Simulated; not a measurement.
Given:

TaC:
```xyz
2
Lattice="3.0222 0.0000 0.0000 -1.5111 2.6173 0.0000 0.0000 0.0000 2.8597" Properties=species:S:1:pos:R:3 pbc="T T T"
Ta     0.0000     0.0000     0.0000
C      0.0000     1.7449     1.4299
```

This is the PBEsol-relaxed structure.

Problem. All from plane-wave PAW PBEsol, unless another level is named. Give the electronic character.

Solution. metallic (no gap).

Problem. What about the density of states at the Fermi level?

Solution. 0.79 states/eV per atom (mean over ±0.08 eV).

Problem. Next, the formation energy from the elements (no fitted shifts)?

Solution. -0.25 eV/atom.

Problem. Give the gap with spin–orbit coupling.

Solution. none (metallic).

Space group P-6m2. The start of the workflow was typed in or built on a structure type; the Crystallography Open Database copy checked does not list it. It is not the phase usual at ambient conditions (space group No. 225). The PBEsol relaxation kept the symmetry of its start; of distortions, only those at the zone centre were tested. No spin polarisation was allowed. The references are the lowest solids computed at this level, not always the standard phases. Spin–orbit coupling is left out wherever it is not named.

Potentials: the earlier of the program's two PAW sets. The files were generated under PBE; for other functionals the program regenerates the frozen cores, and for LDA and PBEsol the local potential too.
